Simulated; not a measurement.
## Two inputs for CsPbBr₃

Cell: a computed structure from the Materials Project (it need not be an observed phase), taken as it stands.

Space group Pnma (No. 62); a = 8.4538, b = 11.8789, c = 8.1011 Å.

```csv
site,Wyckoff,site symmetry,x,y,z
Cs,4c,.m.,0.4398,0.2500,0.5195
Pb,4b,-1,0.0000,0.5000,0.5000
Br9,4c,.m.,0.9937,0.7500,0.5597
Br11,8d,1,0.2010,0.0317,0.8028
```

One atom of each set is listed.

Reference run. All values are calculated (DFT, PBE, plane waves and PAW, scalar-relativistic, 420 eV cutoff, Γ-centred 4×3×4 k-points, Fermi–Dirac smearing 0.02 eV), not measured.

Q: The input is changed as follows: `kpoints.mp_grid.shift`: not typed → [0.5, 0.5, 0.5]. What happens to V_zz (10²¹ V/m²) and η?

A: 

```csv
site,V_zz reference,η reference,V_zz changed,η changed
Cs,2.26,0.36,2.26,0.36
Pb,-1.48,0.94,1.42,0.94
Br9,21.3,0.12,21.4,0.12
Br11,20.2,0.01,20.2,0.01
```

The largest change of V_zz along a kept axis is on Br9, from 21.3 to 21.4. In per cent, |V_zz| changes by 0 on Cs, 0 to +1 on Br (all sites that start above 0.5, bar those whose gradient vanishes or changes sign or whose main axis turns by over 40°). On Pb the largest principal value lies along another axis in the second run, so the two V_zz can't be compared directly. That the mesh alone moves the values this far shows that they aren't yet converged in k-points. SCF iterations: 6 and 6.

On the reference run: Spin–orbit coupling is left out, which by the program's warning shifts gradients at and beside heavy atoms such as Pb by some per cent, and by up to a factor of two.

Timing: of two timed runs behind this (inputs of 20 atoms), the shorter took 48 s of wall time and the longer 1.7 min, on one thread of Intel Xeon Platinum 8488C (Sapphire Rapids). Launch command: `dft run input.yaml --threads 1 --pin off --max-ram 2560MiB --backend cpu --events-out ev --progress --plain --runs-dir out`. The hosts were shared with other jobs. The program was a development build.
